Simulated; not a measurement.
Input:

Input:
```yaml
crystal:
  lattice:
    - [-1.9986967255, 1.9986967255, 6.7227181932]
    - [1.9986967255, -1.9986967255, 6.7227181932]
    - [1.9986967255, 1.9986967255, -6.7227181932]
  atoms:
    - { symbol: K, position: [0.0, 0.0, 0.0] }
    - { symbol: As, position: [0.6478318418, 0.6478318418, 0.0] }
    - { symbol: As, position: [0.3521681582, 0.3521681582, 0.0] }
    - { symbol: Rh, position: [0.75, 0.25, 0.5] }
    - { symbol: Rh, position: [0.25, 0.75, 0.5] }
kpoints:
  mp_grid: { grid: [14, 14, 14] }
hamiltonian:
  xc: r2scan
  pseudopotentials: { kind: paw }
scf:
  occupations: { method: gaussian, width: 0.05 }
relax:
  f_tol: 0.01
  max_steps: 60
  cell: { stress_tol: 0.008 }
output: { eigenvalues: true }
```

Output (shortened):

```
basis.fft_grid_basis auto: the FFT boxes are laid along the combinations [[1, 0, 1], [0, 1, 1], [0, 0, 1]] of the cell's own vectors, 3.997, 3.997 and 7.293 Å …
Pseudopotential: K, paw, valence charge 9
Pseudopotential: As, paw, valence charge 15
Pseudopotential: Rh, paw, valence charge 17
Functional definition: r2SCAN
Crystal: 5 atoms, lattice volume = 107.423 Å³
Basis set: ecut = 500 eV, 2745 PW (Γ), FFT grids on a1+a3, a2+a3, a3, exchange–correlation on 120×120×216 points (64 copies of the dense FFT grid, shifted against one another)
Bands: 44, of which v1, the nominal top of the filled ones, is band 37 counted from 1 (36 counted from 0)
Symmetry: 16 space group operations
Space group: I4/mmm (ITA 139), of the structure as read, at distance tolerance 4.8e-5 Å
k-points: 244 of 2744
SCF iter   1: F=—  HF=-24105.710869 eV  |F-HF|=—  |Δ(HF+E_count)|=         —  Δρ=5.96e-3  dr2=1.98e-2  dr2_τ=2.54e-2  ethr=1.77e-3  ⟨swp⟩=7.7  Hψ=41932  notcnv=0
preconditioner: auto → LDOS
SCF iter   2: F=—  HF=-24105.738488 eV  |F-HF|=—  |Δ(HF+E_count)|=   2.76e-2  Δρ=3.18e-3  dr2=1.21e-2  dr2_τ=1.32e-3  ethr=2.71e-5  ⟨swp⟩=2.4  Hψ=22801  notcnv=0  defer=703
SCF iter   3: F=—  HF=-24105.732593 eV  |F-HF|=—  |Δ(HF+E_count)|=   5.89e-3  Δρ=9.78e-4  dr2=1.20e-3  dr2_τ=1.39e-4  ethr=1.65e-5  ⟨swp⟩=2.0  Hψ=18114  notcnv=0  defer=703
SCF iter   4: F=—  HF=-24105.732434 eV  |F-HF|=—  |Δ(HF+E_count)|=   1.59e-4  Δρ=1.84e-4  dr2=2.67e-5  dr2_τ=6.39e-6  ethr=1.65e-6  ⟨swp⟩=2.0  Hψ=13549  notcnv=0  defer=703
SCF iter   5: F=—  HF=-24105.732430 eV  |F-HF|=—  |Δ(HF+E_count)|=   4.19e-6  Δρ=6.06e-5  dr2=2.87e-6  dr2_τ=4.24e-7  ethr=3.66e-8  ⟨swp⟩=2.0  Hψ=16994  notcnv=0  defer=703
SCF iter   6: F=-24105.732430 eV  HF=-24105.732430 eV  |F-HF|=1.27e-7  |Δ(HF+E_count)|=   4.32e-7  Δρ=1.27e-5  dr2=8.66e-8  dr2_τ=1.67e-8  ethr=1.37e-10  ⟨swp⟩=8.6  Hψ=54753  notcnv=0
SCF 1 converged in 6 iterations: F = -24105.732430 eV  dr2 = 8.66e-8
relax step   1: F+E_penalty+E_count = -24105.73243038 eV  Δ(F+E_penalty+E_count) = +0.000e0 eV  max|allowed force component| = 1.029e-2 eV/Å  Δτ_max = 0.0000 Å  P = -0.008 GPa  Ω = 107.423 Å³  (6 SCF iters, dr2 threshold 1.00e-7 eV, accepted)
Crystal: 5 atoms, lattice volume = 107.355 Å³
Basis set: ecut = 500 eV, 2729 PW (Γ), FFT grids on a1+a3, a2+a3, a3, exchange–correlation on 120×120×216 points (64 copies of the dense FFT grid, shifted against one another)
iter 1 solved again at ethr=2.31e-8 eV; its pass at ethr=3.10e-3 eV (dr2=1.69e-5 eV) is discarded
SCF iter   1: F=—  HF=-24105.732421 eV  |F-HF|=—  |Δ(HF+E_count)|=         —  Δρ=1.38e-4  dr2=1.89e-5  dr2_τ=3.47e-5  ethr=2.31e-8  ⟨swp⟩=2.0  Hψ=46691  notcnv=0
preconditioner: auto → LDOS
SCF iter   2: F=—  HF=-24105.732465 eV  |F-HF|=—  |Δ(HF+E_count)|=   4.36e-5  Δρ=1.31e-4  dr2=1.97e-5  dr2_τ=2.06e-6  ethr=2.31e-8  ⟨swp⟩=2.0  Hψ=19675  notcnv=0
SCF iter   3: F=—  HF=-24105.732455 eV  |F-HF|=—  |Δ(HF+E_count)|=   9.52e-6  Δρ=2.03e-5  dr2=5.14e-7  dr2_τ=3.69e-8  ethr=2.31e-8  ⟨swp⟩=2.0  Hψ=13785  notcnv=0
SCF iter   4: F=—  HF=-24105.732455 eV  |F-HF|=—  |Δ(HF+E_count)|=   1.42e-7  Δρ=3.74e-6  dr2=1.03e-8  dr2_τ=1.54e-9  ethr=7.04e-10  ⟨swp⟩=2.0  Hψ=14229  notcnv=0
SCF iter   5: F=-24105.732455 eV  HF=-24105.732455 eV  |F-HF|=1.24e-10  |Δ(HF+E_count)|=   2.76e-9  Δρ=8.65e-7  dr2=3.83e-10  dr2_τ=6.29e-11  ethr=9.06e-12  ⟨swp⟩=4.2  Hψ=37994  notcnv=0
SCF 2 converged in 5 iterations: F = -24105.732455 eV  dr2 = 3.83e-10
relax step   2: F+E_penalty+E_count = -24105.73245528 eV  Δ(F+E_penalty+E_count) = -2.490e-5 eV  max|allowed force component| = 2.809e-3 eV/Å  Δτ_max = 0.0013 Å  P = +0.002 GPa  Ω = 107.355 Å³  energy of the carried Pulay correction = +1.093e-5 eV  (5 SCF …
Crystal: 5 atoms, lattice volume = 107.355 Å³
iter 1 solved again at ethr=1.47e-7 eV; its pass at ethr=3.10e-3 eV (dr2=1.08e-4 eV) is discarded
SCF iter   1: F=—  HF=-24105.732446 eV  |F-HF|=—  |Δ(HF+E_count)|=         —  Δρ=1.27e-6  dr2=1.73e-9  dr2_τ=1.40e-9  ethr=1.47e-7  ⟨swp⟩=3.0  Hψ=67330  notcnv=0
preconditioner: auto → LDOS
SCF iter   2: F=—  HF=-24105.732445 eV  |F-HF|=—  |Δ(HF+E_count)|=   1.05e-6  Δρ=2.08e-6  dr2=6.60e-9  dr2_τ=2.63e-10  ethr=2.37e-12  ⟨swp⟩=4.0  Hψ=30986  notcnv=0
SCF iter   3: F=—  HF=-24105.732445 eV  |F-HF|=—  |Δ(HF+E_count)|=   1.95e-9  Δρ=6.08e-7  dr2=5.90e-10  dr2_τ=2.84e-11  ethr=2.37e-12  ⟨swp⟩=2.0  Hψ=19077  notcnv=0
SCF iter   4: F=—  HF=-24105.732445 eV  |F-HF|=—  |Δ(HF+E_count)|=  8.00e-11  Δρ=4.66e-7  dr2=2.84e-10  dr2_τ=1.65e-11  ethr=1.00e-12  ⟨swp⟩=2.0  Hψ=11739  notcnv=0
SCF iter   5: F=—  HF=-24105.732445 eV  |F-HF|=—  |Δ(HF+E_count)|=  6.55e-11  Δρ=5.83e-8  dr2=8.65e-12  dr2_τ=3.50e-13  ethr=1.00e-12  ⟨swp⟩=2.1  Hψ=12254  notcnv=0
SCF iter   6: F=—  HF=-24105.732445 eV  |F-HF|=—  |Δ(HF+E_count)|=  7.28e-12  Δρ=4.12e-8  dr2=2.49e-12  dr2_τ=1.12e-13  ethr=1.00e-12  ⟨swp⟩=1.0  Hψ=10736  notcnv=0
SCF iter   7: F=-24105.732445 eV  HF=-24105.732445 eV  |F-HF|=7.28e-12  |Δ(HF+E_count)|=    0.00e0  Δρ=4.14e-9  dr2=1.56e-14  dr2_τ=1.48e-15  ethr=1.00e-12  ⟨swp⟩=5.2  Hψ=38167  notcnv=0
SCF 3 converged in 7 iterations: F = -24105.732445 eV  dr2 = 1.56e-14
relax step   3: F+E_penalty+E_count = -24105.73244468 eV  Δ(F+E_penalty+E_count) = +1.059e-5 eV  max|allowed force component| = 2.803e-3 eV/Å  Δτ_max = 0.0000 Å  P = +0.002 GPa  Ω = 107.355 Å³  stress off target by 9.64e-3 GPa  SCF on the basis re-selected at …
basis re-selected at this cell: Δ(F+E_penalty+E_count) = +1.059e-5 eV, ΔP =  0.000 GPa vs the last step
Crystal: 5 atoms, lattice volume = 107.368 Å³
iter 1 solved again at ethr=8.88e-10 eV; its pass at ethr=3.10e-3 eV (dr2=6.48e-7 eV) is discarded
SCF iter   1: F=—  HF=-24105.732442 eV  |F-HF|=—  |Δ(HF+E_count)|=         —  Δρ=2.82e-5  dr2=7.63e-7  dr2_τ=2.02e-6  ethr=8.88e-10  ⟨swp⟩=2.7  Hψ=47023  notcnv=0
preconditioner: auto → LDOS
SCF iter   2: F=—  HF=-24105.732444 eV  |F-HF|=—  |Δ(HF+E_count)|=   2.04e-6  Δρ=2.64e-5  dr2=8.00e-7  dr2_τ=8.25e-8  ethr=8.88e-10  ⟨swp⟩=2.1  Hψ=19686  notcnv=0
SCF iter   3: F=—  HF=-24105.732444 eV  |F-HF|=—  |Δ(HF+E_count)|=   1.67e-7  Δρ=4.36e-6  dr2=2.26e-8  dr2_τ=1.70e-9  ethr=8.88e-10  ⟨swp⟩=2.0  Hψ=18505  notcnv=0
SCF iter   4: F=—  HF=-24105.732444 eV  |F-HF|=—  |Δ(HF+E_count)|=   1.25e-9  Δρ=7.64e-7  dr2=3.79e-10  dr2_τ=9.71e-11  ethr=3.09e-11  ⟨swp⟩=2.0  Hψ=13077  notcnv=0
SCF iter   5: F=-24105.732444 eV  HF=-24105.732444 eV  |F-HF|=1.46e-11  |Δ(HF+E_count)|=  8.73e-11  Δρ=1.45e-7  dr2=1.14e-11  dr2_τ=1.98e-12  ethr=1.00e-12  ⟨swp⟩=4.2  Hψ=33145  notcnv=0
SCF 4 converged in 5 iterations: F = -24105.732444 eV  dr2 = 1.14e-11
relax step   4: F+E_penalty+E_count = -24105.73244377 eV  Δ(F+E_penalty+E_count) = +9.127e-7 eV  max|allowed force component| = 1.296e-5 eV/Å  Δτ_max = 0.0003 Å  P = -0.001 GPa  Ω = 107.368 Å³  energy of the carried Pulay correction = -2.298e-6 eV  (5 SCF …
Crystal: 5 atoms, lattice volume = 107.368 Å³
iter 1 solved again at ethr=1.47e-7 eV; its pass at ethr=3.10e-3 eV (dr2=1.07e-4 eV) is discarded
SCF iter   1: F=—  HF=-24105.732360 eV  |F-HF|=—  |Δ(HF+E_count)|=         —  Δρ=1.19e-4  dr2=2.68e-7  dr2_τ=3.14e-10  ethr=1.47e-7  ⟨swp⟩=3.0  Hψ=67242  notcnv=0
preconditioner: auto → LDOS
SCF iter   2: F=—  HF=-24105.732446 eV  |F-HF|=—  |Δ(HF+E_count)|=   8.59e-5  Δρ=2.64e-6  dr2=1.19e-8  dr2_τ=5.02e-10  ethr=3.67e-10  ⟨swp⟩=2.4  Hψ=19757  notcnv=0
SCF iter   3: F=—  HF=-24105.732446 eV  |F-HF|=—  |Δ(HF+E_count)|=   5.65e-9  Δρ=2.67e-6  dr2=9.66e-9  dr2_τ=5.96e-10  ethr=1.63e-11  ⟨swp⟩=2.0  Hψ=18915  notcnv=0
SCF iter   4: F=—  HF=-24105.732446 eV  |F-HF|=—  |Δ(HF+E_count)|=   2.98e-9  Δρ=7.66e-7  dr2=1.01e-9  dr2_τ=2.59e-11  ethr=1.32e-11  ⟨swp⟩=3.0  Hψ=20178  notcnv=0
SCF iter   5: F=—  HF=-24105.732446 eV  |F-HF|=—  |Δ(HF+E_count)|=  4.58e-10  Δρ=2.42e-7  dr2=7.84e-11  dr2_τ=2.72e-12  ethr=1.38e-12  ⟨swp⟩=2.0  Hψ=17678  notcnv=0
SCF iter   6: F=—  HF=-24105.732446 eV  |F-HF|=—  |Δ(HF+E_count)|=  1.09e-11  Δρ=3.47e-8  dr2=1.47e-12  dr2_τ=3.27e-14  ethr=1.00e-12  ⟨swp⟩=1.0  Hψ=10737  notcnv=0
SCF iter   7: F=-24105.732446 eV  HF=-24105.732446 eV  |F-HF|=1.09e-11  |Δ(HF+E_count)|=  1.09e-11  Δρ=6.36e-9  dr2=4.34e-14  dr2_τ=4.69e-15  ethr=1.00e-12  ⟨swp⟩=5.1  Hψ=40085  notcnv=0
SCF 5 converged in 7 iterations: F = -24105.732446 eV  dr2 = 4.34e-14
relax step   5: F+E_penalty+E_count = -24105.73244595 eV  Δ(F+E_penalty+E_count) = -2.180e-6 eV  max|allowed force component| = 1.214e-5 eV/Å  Δτ_max = 0.0000 Å  P = -0.001 GPa  Ω = 107.368 Å³  stress off target by 1.74e-3 GPa  SCF on the basis re-selected at …
basis re-selected at this cell: Δ(F+E_penalty+E_count) = -2.180e-6 eV, ΔP = +0.000 GPa vs the last step
the relaxation is at rest under the 16 symmetry operations that the run kept from its start: a minimum is not shown …
SCF converged after 7 iterations
Free energy (F): -24105.732446 eV
Harris-Foulkes:  -24105.732446 eV  (|F-HF|=1.09e-11)
Internal energy: -24105.731021 eV  (E = F + TS)
E sigma→0 (E₀):  -24105.731734 eV
Entropy (-TS):   -0.001425 eV (-0.285 meV/atom)
Fermi energy:    11.702349 eV
--- Per-component energies (eV) ---
  E_band       = -1090.599436
  E_kinetic    = 1611.752176
  E_local      = -11216.962770  (includes V_loc(G=0)·N_el)
  E_nonlocal   = -613.425477
  E_hartree    = 5095.329768
  E_xc         = -717.195803
  E_vxc        = -986.019215  (∫ρ·V_xc dr)
  E_paw        = -11695.017444  (= ΣΔE_a)
  E_vpaw       = -139.795573  (= ΣTr[D̂ρ^β])
  E_aug_tail   = 0.001235  (compensation charges beyond the density's cutoff)
  E_vtau       = 63.190642  (kinetic-family band-sum trace: ∫τ·v_τ [+ j·A + Jᵃ·Aᵃ] dr)
  E_ewald      = -6566.361787
  E_core_change = -3.850919  (= ΣΔE_core)
  E_smearing   = -0.001425  (= −TS)
  E_closure    =  0.000000  (closes the sum)
  Σ components = -24105.732446   (vs F -24105.732446, Δ=0.00e0)
  [band-id]    e_kinetic+e_local+e_nonlocal+2·e_hartree+e_vxc+e_vpaw+e_augmentation_tail+e_vtau = -1090.599447   (vs E_band -1090.599436, Δ=-1.08e-5)
--- Forces (eV/Å), atoms counted from 1 ---
  atom   1  K      0.00000000     0.00000000     0.00000000
  atom   2  As     0.00000000     0.00000000    -0.00001214
  atom   3  As     0.00000000     0.00000000     0.00001214
  atom   4  Rh     0.00000000     0.00000000     0.00000000
  atom   5  Rh     0.00000000     0.00000000     0.00000000
  max |Σ_I F_I| component: 6.51e-19 eV/Å
--- Stress (GPa, compression-positive) ---
       -0.000221       0.000000       0.000000
        0.000000      -0.000221       0.000000
        0.000000       0.000000      -0.001742
  P = ⅓ Tr σ = -0.0007 GPa (-0.007 kbar)
--- Band table (eV; the first three rows and the last of 244) ---
  k-point 0: bands = ["-69.6950", "-69.6494", "-36.9777", "-36.9777", "-36.7421", "-36.7421", "-36.7200", "-36.6638", "-25.2441", "-25.2385", "-25.2312", "-25.2300", "-25.2213", "-25.2213", "-25.2188", "-25.2188", "-25.2023", "-25.2010", "-20.8891", …
  k-point 1: bands = ["-69.6939", "-69.6505", "-36.9793", "-36.9650", "-36.7556", "-36.7410", "-36.7186", "-36.6651", "-25.2439", "-25.2386", "-25.2312", "-25.2301", "-25.2215", "-25.2213", "-25.2190", "-25.2189", "-25.2022", "-25.2009", "-20.8879", …
  k-point 2: bands = ["-69.6907", "-69.6536", "-36.9838", "-36.9294", "-36.7932", "-36.7377", "-36.7144", "-36.6687", "-25.2434", "-25.2388", "-25.2311", "-25.2302", "-25.2220", "-25.2214", "-25.2198", "-25.2194", "-25.2021", "-25.2008", "-20.8847", …
  k-point 243: bands = ["-69.6950", "-69.6494", "-36.9776", "-36.9776", "-36.7421", "-36.7421", "-36.7200", "-36.6637", "-25.2441", "-25.2385", "-25.2312", "-25.2300", "-25.2212", "-25.2212", "-25.2189", "-25.2189", "-25.2016", "-25.2016", "-20.8890", …
--- Relaxed structure (3 steps of the walk, 3 accepted, 2 SCFs on fresh bases) ---
  F+E_penalty+E_count = -24105.73244595 eV   max|allowed force component| = 1.214e-5 eV/Å   (the final SCF, on the basis selected at the relaxed cell)
  cell:  # Å, volume = 107.3681 Å³
    - [-1.9981919136489859, 1.9981919136489859, 6.722654006985129]
    - [1.9981919136489859, -1.9981919136489859, 6.722654006985129]
    - [1.9981919136489859, 1.9981919136489859, -6.722654006985129]
  atoms:
    - { symbol: K, position: [0.0, 0.0, 0.0] }
    - { symbol: As, position: [0.6477515390690297, 0.6477515390690297, 0.0] }
    - { symbol: As, position: [0.35224846093097034, 0.35224846093097034, 0.0] }
    - { symbol: Rh, position: [0.75, 0.25000000000000006, 0.5] }
    - { symbol: Rh, position: [0.25000000000000006, 0.75, 0.5] }
```

Cost: very roughly 9 core-minutes on shared cores.

The workflow started from a Materials Project entry (that database holds measured and hypothetical structures alike); the Crystallography Open Database copy checked does not list it. Whether it is the stable phase at ambient conditions was not checked. Symmetry was held in the r²SCAN relaxation; its stability against distortions is not shown here. The run is not spin-polarised. Scalar-relativistic: spin–orbit coupling is off unless named, which matters more the heavier the elements.

Potentials: the later of the program's two PAW sets.

The program is a plane-wave DFT code.
